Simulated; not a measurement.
With PBEsol (plane waves, PAW), LaGaHO₂ in the tetragonal phase (P4/mmm; La on 1d, Ga on 1a, O on 2f, H on 1b) relaxes to a = 4.082 Å, c = 3.510 Å. Its formation energy from the elements is -1.71 eV/atom, with no fitted shifts.

Electronic character: metallic (no gap). Gap from PBEsol with spin–orbit coupling: none (metallic).

The bulk modulus is 132 GPa. The highest mode at Γ lies at 1515 cm^-1.

The start of the workflow was typed in or built on a structure type; neither database checked (COD, Materials Project) lists it. Its standing as an ambient phase is unchecked. The PBEsol relaxation kept the symmetry of its start; whether a distortion lowers the energy is not shown. With an odd number of electrons in the cell and no spin polarisation, the count alone makes it a metal. As this level gives no gap, phonon frequencies hold no LO–TO term and depend on the k-mesh and smearing (Fermi–Dirac, 0.1 eV here). The references are the lowest solids computed at this level, not always the standard phases (solids in place of the gases). Scalar-relativistic: spin–orbit coupling is off unless named, which matters more the heavier the elements.

Potentials: the earlier of the program's two PAW sets. The files were generated under PBE; for other functionals the program regenerates the frozen cores, and for LDA and PBEsol the local potential too.
